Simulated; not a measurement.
CsGeI3:
```yaml
crystal:
  lattice:
    - [4.25243, 2.45514, 3.62020]
    - [-4.25243, 2.45514, 3.62020]
    - [0.00000, -4.91029, 3.62020]
  atoms:
    - { symbol: Cs, position: [0.59717, 0.59717, 0.59717] }
    - { symbol: Ge, position: [0.12671, 0.12671, 0.12671] }
    - { symbol: I, position: [0.09034, 0.09034, 0.58343] }
    - { symbol: I, position: [0.09034, 0.58343, 0.09034] }
    - { symbol: I, position: [0.58343, 0.09034, 0.09034] }
```

Relaxed with PBE.

### Question
Give the Bader charges and basin volumes of the independent atoms, DFT-PBE with PAW potentials.

### Answer


| atom | Bader charge (e) | Bader volume (Å³) |
|---|---|---|
| Cs1 | +0.86 | 45.4 |
| Ge2 | +0.68 | 21.1 |
| I3 | -0.51 | 52.7 |

Space group R3m. The first step of the workflow began from a Materials Project structure, measured or hypothetical; the Crystallography Open Database files this formula in space group No. 160, but the cells were not matched. Whether it is the stable phase at ambient conditions was not checked. The PBE relaxation kept the symmetry of its start; whether a distortion lowers the energy is not shown. Scalar-relativistic: spin–orbit coupling is off unless named, which matters more the heavier the elements.

Potentials: the later of the program's two PAW sets.
